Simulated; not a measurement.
Starting cell, MoSe2 (2H-MoS2 type, space group P6_3/mmc):

```
CELL_PARAMETERS angstrom
      3.22780     0.00000     0.00000
     -1.61390     2.79535     0.00000
      0.00000     0.00000    12.34694
ATOMIC_POSITIONS crystal
  Mo 0.33333 0.66667 0.25000
  Mo 0.66667 0.33333 0.75000
  Se 0.33333 0.66667 0.61470
  Se 0.66667 0.33333 0.11470
  Se 0.66667 0.33333 0.38530
  Se 0.33333 0.66667 0.88530
```

In this cell atom 6 (Se, nearest neighbour Mo at 2.503 Å; its periodic images, 3.2 Å or more away, move with it) is moved by s along Cartesian z, unit vector (0.000, 0.000, 1.000); all other atoms and the cell stay fixed.

Level of theory: PBEsol-D3(BJ) (plane waves to 420 eV, PAW, scalar-relativistic). k mesh 9×9×3 (Γ-centred), Fermi-Dirac smearing 0.05 eV. E stands for the smeared free energy. As the smearing reaches across the gap at some points, energies and forces of such displacements shift with the k mesh and the smearing. MoSe2 is run without spin polarisation. MoSe2 was relaxed with its symmetry unable to fall. The zero of ΔE is the undisplaced structure. The last digit holds for this mesh only.

| s (Å) | ΔE (meV/cell) |
|---|---|
| -0.750 | 6011.2 |
| -0.600 | 3876.7 |
| -0.450 | 2155.5 |
| -0.300 | withheld |
| -0.150 | 204.0 |
| 0.000 | 0.0 |
| 0.150 | 161.1 |
| 0.300 | 569.1 |
| 0.450 | 1129.5 |
| 0.600 | 1771.8 |
| 0.750 | 2453.6 |

**Question.** Fit a polynomial form (powers 2, 3, 4) to the given rows and predict ΔE at s = -0.300.

**Answer.** Least squares on the 10 given rows: ΔE = (8360)·s² + (-4401)·s³ + (-1476)·s⁴, in meV/cell with s in Å; root-mean-square residual 78.18 meV/cell. At -0.300 the fit gives 859.3 meV/cell; the calculation gives 902.7 meV/cell, so the interpolation is off by -43.4 (-4.8 %). The quadratic term alone would give 752.4 meV/cell.

(For displaced atoms, the force is minus the slope of the energy, and its curvature is a force constant, which sets phonon frequencies.)
